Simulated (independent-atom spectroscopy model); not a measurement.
**Angle-resolved photoemission from 0.67 nm Bi₂Se₃ on InP**

Model calculation of the angle-resolved photoelectron peak ratio of a uniform film on a substrate, with effective attenuation lengths from TPP-2M inelastic mean free paths (nominal band gaps) corrected for elastic scattering by the single-scattering albedo, Dirac-Hartree-Slater cross sections, magic-angle geometry in the dipole approximation. Angles are from the surface normal. Film Bi₂Se₃ (6.72 g/cm³) on InP (4.81 g/cm³), photon energy 1486.7 eV, peaks Bi 4f7/2 (film) and In 3d5/2 (substrate).

Attenuation lengths: 2.25 nm for the film peak in the film, 1.84 nm for the substrate peak in the film and 1.98 nm in the substrate.

The ratio is R = R∞·[1 − exp(−d/(L_f cos θ))]/exp(−d/(L_s cos θ)), with L_f and L_s the first two lengths and R∞ = 0.7418 the ratio of the bulk signals, which holds the third.

```
emission angle (°)  film/substrate ratio
                 0                 0.275
                10                 0.280
                20                 0.297
                30                 0.328
                40                 0.384
                45                 0.426
                50                 0.484
                55                 0.566
```
